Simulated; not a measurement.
Input file for the program:

Input:
```yaml
crystal:
  lattice:
    - [4.4559999137, 0.0, 0.0]
    - [-2.2279999569, 3.8590091245, 0.0]
    - [0.0, 0.0, 5.921]
  atoms:
    - { symbol: Te, position: [0.2636, 0.0, 0.3333333333] }
    - { symbol: Te, position: [0.0, 0.2636, 0.6666666667] }
    - { symbol: Te, position: [0.7364, 0.7364, 0.0] }
kpoints:
  mp_grid: { grid: [6, 6, 4] }
hamiltonian:
  xc: r2scan
  dispersion: d4
  pseudopotentials: { paw: { folder: ./paw }, kind: paw }
scf:
  occupations: { method: gaussian, width: 0.05 }
relax:
  f_tol: 0.02
  max_steps: 150
  cell: {}
output: { eigenvalues: true }
```

Output (shortened):

```
Pseudopotential: Te, paw, valence charge 16
Functional definition: r2SCAN
Crystal: 3 atoms, lattice volume = 101.816 Å³
Basis set: ecut = 500 eV, 2595 PW (Γ), exchange–correlation on 144×144×180 points (64 copies of the dense FFT grid, shifted against one another)
Bands: 29, of which v1, the nominal top of the filled ones, is band 24 counted from 1 (23 counted from 0)
Symmetry: 6 space group operations
Space group: P3121 (ITA 152), of the structure as read, at distance tolerance 4.7e-5 Å
k-points: 24 of 144 (time reversal used)
iter 1 solved again at ethr=4.52e-4 eV; its pass at ethr=3.10e-3 eV (dr2=2.17e-1 eV) is discarded
SCF iter   1: F=—  HF=-20985.104989 eV  |F-HF|=—  |Δ(HF+E_count)|=         —  Δρ=1.69e-2  dr2=2.15e-1  dr2_τ=4.32e-3  ethr=4.52e-4  ⟨swp⟩=1.8  Hψ=4748  notcnv=0
preconditioner: auto → Resta (q_TF=auto, 2.407 Å⁻¹)
SCF iter   2: F=—  HF=-20985.148395 eV  |F-HF|=—  |Δ(HF+E_count)|=   4.34e-2  Δρ=1.04e-2  dr2=7.97e-2  dr2_τ=5.29e-4  ethr=4.48e-4  ⟨swp⟩=2.3  Hψ=823  notcnv=0
SCF iter   3: F=—  HF=-20985.163764 eV  |F-HF|=—  |Δ(HF+E_count)|=   1.54e-2  Δρ=9.48e-4  dr2=1.12e-3  dr2_τ=1.63e-5  ethr=1.66e-4  ⟨swp⟩=2.9  Hψ=1007  notcnv=0
SCF iter   4: F=—  HF=-20985.164355 eV  |F-HF|=—  |Δ(HF+E_count)|=   5.91e-4  Δρ=2.99e-4  dr2=8.29e-5  dr2_τ=2.53e-6  ethr=2.34e-6  ⟨swp⟩=2.2  Hψ=1207  notcnv=0
SCF iter   5: F=—  HF=-20985.164388 eV  |F-HF|=—  |Δ(HF+E_count)|=   3.29e-5  Δρ=7.50e-5  dr2=5.76e-6  dr2_τ=1.27e-7  ethr=1.73e-7  ⟨swp⟩=2.2  Hψ=1275  notcnv=0
SCF iter   6: F=—  HF=-20985.164392 eV  |F-HF|=—  |Δ(HF+E_count)|=   4.07e-6  Δρ=2.08e-5  dr2=5.13e-7  dr2_τ=1.30e-8  ethr=1.20e-8  ⟨swp⟩=2.0  Hψ=1289  notcnv=0
SCF iter   7: F=-20985.164392 eV  HF=-20985.164392 eV  |F-HF|=1.75e-8  |Δ(HF+E_count)|=   2.90e-7  Δρ=6.16e-6  dr2=6.62e-8  dr2_τ=9.00e-10  ethr=2.08e-10  ⟨swp⟩=9.4  Hψ=3727  notcnv=0
SCF 1 converged in 7 iterations: F = -20985.164392 eV  dr2 = 6.62e-8
relax step   1: F+E_penalty+E_count = -20985.16439227 eV  Δ(F+E_penalty+E_count) = +0.000e0 eV  max|allowed force component| = 6.003e-2 eV/Å  Δτ_max = 0.0000 Å  P = +0.862 GPa  Ω = 101.816 Å³  (7 SCF iters, dr2 threshold 1.00e-7 eV, accepted)
Crystal: 3 atoms, lattice volume = 105.052 Å³
Basis set: ecut = 500 eV, 2667 PW (Γ), exchange–correlation on 144×144×180 points (64 copies of the dense FFT grid, shifted against one another)
iter 1 solved again at ethr=1.25e-6 eV; its pass at ethr=3.10e-3 eV (dr2=5.99e-4 eV) is discarded
SCF iter   1: F=—  HF=-20985.149586 eV  |F-HF|=—  |Δ(HF+E_count)|=         —  Δρ=6.02e-4  dr2=4.55e-4  dr2_τ=4.81e-3  ethr=1.25e-6  ⟨swp⟩=3.2  Hψ=4943  notcnv=0
preconditioner: auto → Resta (q_TF=auto, 2.394 Å⁻¹)
SCF iter   2: F=—  HF=-20985.166733 eV  |F-HF|=—  |Δ(HF+E_count)|=   1.71e-2  Δρ=4.23e-4  dr2=2.48e-4  dr2_τ=3.09e-6  ethr=9.48e-7  ⟨swp⟩=2.8  Hψ=1426  notcnv=0
SCF iter   3: F=—  HF=-20985.166793 eV  |F-HF|=—  |Δ(HF+E_count)|=   6.00e-5  Δρ=1.43e-4  dr2=3.78e-5  dr2_τ=4.20e-7  ethr=5.17e-7  ⟨swp⟩=2.0  Hψ=835  notcnv=0
SCF iter   4: F=—  HF=-20985.166797 eV  |F-HF|=—  |Δ(HF+E_count)|=   4.58e-6  Δρ=4.12e-5  dr2=1.24e-6  dr2_τ=3.38e-8  ethr=7.87e-8  ⟨swp⟩=2.0  Hψ=987  notcnv=0
SCF iter   5: F=-20985.166800 eV  HF=-20985.166800 eV  |F-HF|=3.44e-7  |Δ(HF+E_count)|=   2.48e-6  Δρ=1.88e-5  dr2=2.69e-7  dr2_τ=6.19e-9  ethr=6.25e-10  ⟨swp⟩=8.2  Hψ=3184  notcnv=0
SCF 2 converged in 5 iterations: F = -20985.166800 eV  dr2 = 2.69e-7
relax step   2: F+E_penalty+E_count = -20985.16680032 eV  Δ(F+E_penalty+E_count) = -2.408e-3 eV  max|allowed force component| = 1.011e-1 eV/Å  Δτ_max = 0.0023 Å  P = -0.590 GPa  Ω = 105.052 Å³  energy of the carried Pulay correction = -2.305e-4 eV  (5 SCF …
Crystal: 3 atoms, lattice volume = 104.063 Å³
Basis set: ecut = 500 eV, 2655 PW (Γ), exchange–correlation on 144×144×180 points (64 copies of the dense FFT grid, shifted against one another)
iter 1 solved again at ethr=5.58e-7 eV; its pass at ethr=3.10e-3 eV (dr2=2.68e-4 eV) is discarded
SCF iter   1: F=—  HF=-20985.168070 eV  |F-HF|=—  |Δ(HF+E_count)|=         —  Δρ=2.47e-4  dr2=8.28e-5  dr2_τ=6.06e-4  ethr=5.58e-7  ⟨swp⟩=3.0  Hψ=4385  notcnv=0
preconditioner: auto → Resta (q_TF=auto, 2.398 Å⁻¹)
SCF iter   2: F=—  HF=-20985.169755 eV  |F-HF|=—  |Δ(HF+E_count)|=   1.69e-3  Δρ=1.94e-4  dr2=4.92e-5  dr2_τ=4.54e-7  ethr=1.73e-7  ⟨swp⟩=3.4  Hψ=1497  notcnv=0
SCF iter   3: F=—  HF=-20985.169767 eV  |F-HF|=—  |Δ(HF+E_count)|=   1.14e-5  Δρ=4.64e-5  dr2=4.30e-6  dr2_τ=1.12e-7  ethr=1.02e-7  ⟨swp⟩=2.0  Hψ=907  notcnv=0
SCF iter   4: F=—  HF=-20985.169767 eV  |F-HF|=—  |Δ(HF+E_count)|=   2.92e-7  Δρ=2.55e-5  dr2=4.48e-7  dr2_τ=1.01e-8  ethr=8.95e-9  ⟨swp⟩=2.0  Hψ=912  notcnv=0
SCF iter   5: F=-20985.169767 eV  HF=-20985.169767 eV  |F-HF|=3.99e-8  |Δ(HF+E_count)|=   6.07e-7  Δρ=7.91e-6  dr2=4.60e-8  dr2_τ=7.45e-10  ethr=6.25e-10  ⟨swp⟩=8.2  Hψ=3127  notcnv=0
SCF 3 converged in 5 iterations: F = -20985.169767 eV  dr2 = 4.60e-8
relax step   3: F+E_penalty+E_count = -20985.16976726 eV  Δ(F+E_penalty+E_count) = -2.967e-3 eV  max|allowed force component| = 3.224e-2 eV/Å  Δτ_max = 0.0021 Å  P = -0.035 GPa  Ω = 104.063 Å³  energy of the carried Pulay correction = -1.609e-4 eV  (5 SCF …
Crystal: 3 atoms, lattice volume = 104.620 Å³
Basis set: ecut = 500 eV, 2691 PW (Γ), exchange–correlation on 144×144×180 points (64 copies of the dense FFT grid, shifted against one another)
iter 1 solved again at ethr=1.76e-7 eV; its pass at ethr=3.10e-3 eV (dr2=8.45e-5 eV) is discarded
SCF iter   1: F=—  HF=-20985.168509 eV  |F-HF|=—  |Δ(HF+E_count)|=         —  Δρ=3.48e-4  dr2=9.51e-5  dr2_τ=1.40e-3  ethr=1.76e-7  ⟨swp⟩=3.4  Hψ=4831  notcnv=0
preconditioner: auto → Resta (q_TF=auto, 2.396 Å⁻¹)
SCF iter   2: F=—  HF=-20985.170400 eV  |F-HF|=—  |Δ(HF+E_count)|=   1.89e-3  Δρ=2.09e-4  dr2=2.99e-5  dr2_τ=6.17e-7  ethr=1.76e-7  ⟨swp⟩=3.0  Hψ=1647  notcnv=0
SCF iter   3: F=—  HF=-20985.170407 eV  |F-HF|=—  |Δ(HF+E_count)|=   6.45e-6  Δρ=4.48e-5  dr2=2.54e-6  dr2_τ=1.06e-7  ethr=6.23e-8  ⟨swp⟩=2.0  Hψ=912  notcnv=0
SCF iter   4: F=—  HF=-20985.170408 eV  |F-HF|=—  |Δ(HF+E_count)|=   1.67e-6  Δρ=2.00e-5  dr2=4.93e-7  dr2_τ=8.76e-9  ethr=5.29e-9  ⟨swp⟩=2.0  Hψ=912  notcnv=0
SCF iter   5: F=-20985.170409 eV  HF=-20985.170409 eV  |F-HF|=4.92e-8  |Δ(HF+E_count)|=   5.98e-7  Δρ=5.85e-6  dr2=2.53e-8  dr2_τ=6.02e-10  ethr=1.35e-10  ⟨swp⟩=6.3  Hψ=3683  notcnv=0
SCF 4 converged in 5 iterations: F = -20985.170409 eV  dr2 = 2.53e-8
relax step   4: F+E_penalty+E_count = -20985.17040902 eV  Δ(F+E_penalty+E_count) = -6.418e-4 eV  max|allowed force component| = 5.811e-3 eV/Å  Δτ_max = 0.0075 Å  P = +0.022 GPa  Ω = 104.620 Å³  energy of the carried Pulay correction = -2.002e-4 eV  (5 SCF …
Crystal: 3 atoms, lattice volume = 104.620 Å³
iter 1 solved again at ethr=5.75e-7 eV; its pass at ethr=3.10e-3 eV (dr2=2.76e-4 eV) is discarded
SCF iter   1: F=—  HF=-20985.170541 eV  |F-HF|=—  |Δ(HF+E_count)|=         —  Δρ=8.85e-5  dr2=2.03e-7  dr2_τ=2.13e-7  ethr=5.75e-7  ⟨swp⟩=3.2  Hψ=5740  notcnv=0
preconditioner: auto → Resta (q_TF=auto, 2.396 Å⁻¹)
SCF iter   2: F=—  HF=-20985.170628 eV  |F-HF|=—  |Δ(HF+E_count)|=   8.76e-5  Δρ=4.46e-5  dr2=6.24e-8  dr2_τ=5.34e-7  ethr=4.23e-10  ⟨swp⟩=3.2  Hψ=1579  notcnv=0
SCF iter   3: F=—  HF=-20985.170647 eV  |F-HF|=—  |Δ(HF+E_count)|=   1.91e-5  Δρ=5.98e-6  dr2=4.88e-9  dr2_τ=8.77e-9  ethr=1.30e-10  ⟨swp⟩=3.0  Hψ=1369  notcnv=0
SCF iter   4: F=—  HF=-20985.170648 eV  |F-HF|=—  |Δ(HF+E_count)|=   2.97e-7  Δρ=1.17e-6  dr2=1.16e-9  dr2_τ=4.63e-11  ethr=1.02e-11  ⟨swp⟩=3.0  Hψ=1287  notcnv=0
SCF iter   5: F=—  HF=-20985.170648 eV  |F-HF|=—  |Δ(HF+E_count)|=  2.66e-10  Δρ=3.27e-7  dr2=1.13e-10  dr2_τ=1.04e-11  ethr=2.42e-12  ⟨swp⟩=2.0  Hψ=1277  notcnv=0
SCF iter   6: F=-20985.170648 eV  HF=-20985.170648 eV  |F-HF|=3.64e-12  |Δ(HF+E_count)|=  1.96e-10  Δρ=7.74e-8  dr2=6.83e-12  dr2_τ=1.41e-13  ethr=1.00e-12  ⟨swp⟩=9.5  Hψ=4043  notcnv=0
SCF 5 converged in 6 iterations: F = -20985.170648 eV  dr2 = 6.83e-12
relax step   5: F+E_penalty+E_count = -20985.17064768 eV  Δ(F+E_penalty+E_count) = -2.387e-4 eV  max|allowed force component| = 5.927e-3 eV/Å  Δτ_max = 0.0000 Å  P = +0.025 GPa  Ω = 104.620 Å³  stress off target by 3.01e-2 GPa  SCF on the basis re-selected at …
basis re-selected at this cell: Δ(F+E_penalty+E_count) = -2.387e-4 eV, ΔP = +0.002 GPa vs the last step
the relaxation is at rest under the 6 symmetry operations that the run kept from its start: a minimum is not shown …
SCF converged after 6 iterations
Free energy (F): -20985.170648 eV
Harris-Foulkes:  -20985.170648 eV  (|F-HF|=3.64e-12)
Internal energy: -20985.170648 eV  (E = F + TS)
E sigma→0 (E₀):  -20985.170648 eV
Fermi energy:    8.381209 eV
--- Per-component energies (eV) ---
  E_band       = -853.735108
  E_kinetic    = 513.220526
  E_local      = -5024.830987  (includes V_loc(G=0)·N_el)
  E_nonlocal   = 193.678242
  E_hartree    = 2492.310759
  E_xc         = -339.509125
  E_vxc        = -325.738472  (∫ρ·V_xc dr)
  E_paw        = -14081.046572  (= ΣΔE_a)
  E_vpaw       = -1214.302735  (= ΣTr[D̂ρ^β])
  E_aug_tail   = 0.000057  (compensation charges beyond the density's cutoff)
  E_vtau       = 19.616896  (kinetic-family band-sum trace: ∫τ·v_τ [+ j·A + Jᵃ·Aᵃ] dr)
  E_ewald      = -4739.376260
  E_disp       = -0.471909  (pairwise vdW)
  E_core_change = 0.854621  (= ΣΔE_core)
  E_smearing   =  0.000000  (= −TS)
  E_closure    = 0.000000  (closes the sum)
  Σ components = -20985.170648   (vs F -20985.170648, Δ=0.00e0)
  [band-id]    e_kinetic+e_local+e_nonlocal+2·e_hartree+e_vxc+e_vpaw+e_augmentation_tail+e_vtau = -853.734953   (vs E_band -853.735108, Δ=1.55e-4)
--- Forces (eV/Å), atoms counted from 1 ---
  atom   1  Te    -0.00592682     0.00000000     0.00000000
  atom   2  Te     0.00296341    -0.00513278     0.00000000
  atom   3  Te     0.00296341     0.00513278     0.00000000
  max |Σ_I F_I| component: 3.69e-17 eV/Å
--- Stress (GPa, compression-positive) ---
        0.030091       0.000000       0.000000
        0.000000       0.030091       0.000000
        0.000000       0.000000       0.014001
  P = ⅓ Tr σ = 0.0247 GPa (0.247 kbar)
--- Band table (eV; the first three rows and the last of 24) ---
  k-point 0: bands = ["-30.0761", "-30.0761", "-30.0165", "-30.0111", "-30.0111", "-29.9348", "-29.8560", "-29.8513", "-29.8513", "-29.8148", "-29.8139", "-29.8139", "-29.7919", "-29.7607", "-29.7607", "-5.8713", "-2.3876", "-2.3876", "4.9555", "5.2598", …
  k-point 1: bands = ["-30.0951", "-30.0503", "-30.0191", "-30.0190", "-29.9977", "-29.9481", "-29.8562", "-29.8552", "-29.8465", "-29.8159", "-29.8144", "-29.8130", "-29.7851", "-29.7639", "-29.7607", "-5.6335", "-3.8150", "-0.9165", "4.5421", "5.0914", …
  k-point 2: bands = ["-30.1018", "-30.0291", "-30.0291", "-30.0218", "-29.9754", "-29.9754", "-29.8565", "-29.8565", "-29.8440", "-29.8172", "-29.8134", "-29.8134", "-29.7727", "-29.7727", "-29.7612", "-4.9328", "-4.9328", "-0.1509", "4.0286", "5.3845", …
  k-point 23: bands = ["-30.1007", "-30.0269", "-30.0269", "-30.0190", "-29.9744", "-29.9744", "-29.8576", "-29.8576", "-29.8423", "-29.8213", "-29.8113", "-29.8113", "-29.7839", "-29.7839", "-29.7462", "-4.0676", "-4.0676", "-2.0090", "2.8841", "3.1479", …
--- Relaxed structure (4 steps of the walk, 4 accepted, 1 SCFs on fresh bases) ---
  F+E_penalty+E_count = -20985.17064768 eV   max|allowed force component| = 5.927e-3 eV/Å   (the final SCF, on the basis selected at the relaxed cell)
  cell:  # Å, volume = 104.6198 Å³
    - [4.516103740403013, 2.9256830819339066e-11, 1.142559802175561e-18]
    - [-2.2580518702268435, 3.9110605653003043, -2.2851196043511338e-18]
    - [1.5181994434022306e-18, -2.62959857195613e-18, 5.9231841741247235]
  atoms:
    - { symbol: Te, position: [0.26093164474202224, 0.0, 0.33333333333333326] }
    - { symbol: Te, position: [-2.7755575615628914e-17, 0.26093164474202224, 0.6666666666666665] }
    - { symbol: Te, position: [0.7390683552579776, 0.7390683552579776, 0.0] }
```

Cost: roughly 60 core-seconds on shared cores.

Space group P3_121 (trigonal Se type). The cell was relaxed with r²SCAN+D4 under the symmetry of its start. Scalar-relativistic: spin–orbit coupling is off unless named, which matters more the heavier the elements.

Potentials: the earlier of the program's two PAW sets. The files were generated under PBE; for other functionals the program regenerates the frozen cores, and for LDA and PBEsol the local potential too.

The program is a plane-wave DFT code.
